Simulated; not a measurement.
Mo$_{2}$Cl$_{2}$N:
```xyz
5
Lattice="3.1222 0.0000 0.0000 -1.5611 2.7039 0.0000 0.0000 0.0000 38.0000" Properties=species:S:1:pos:R:3 pbc="T T F"
Cl     0.0000     0.0000    16.0245
Mo     1.5611     0.9013    17.8762
N      0.0000     0.0000    19.0000
Mo     0.0000     1.8026    20.1238
Cl     0.0000     0.0000    21.9755
```
Free-standing layer in the xy plane with vacuum along z and no interaction between images.

Relaxed with r²SCAN+D4.

Question: All from plane-wave PAW r²SCAN+D4, unless another level is named. Give the electronic character.

Answer: metallic.

Question: Give the gap with spin–orbit coupling.

Answer: none.

Question: Predict the work function.

Answer: 4.72 eV.

Space group P-3m1 (M2XT2 MXene (hcp sites)-type). The layer was typed in or built on a layer type; whether it exists free-standing was not checked. The r²SCAN+D4 relaxation kept the symmetry of its start; whether a distortion lowers the energy is not shown. The workflow began spin-polarised and lost its moments. Scalar-relativistic: spin–orbit coupling is off unless named, which matters more the heavier the elements.

Potentials: the later of the program's two PAW sets.
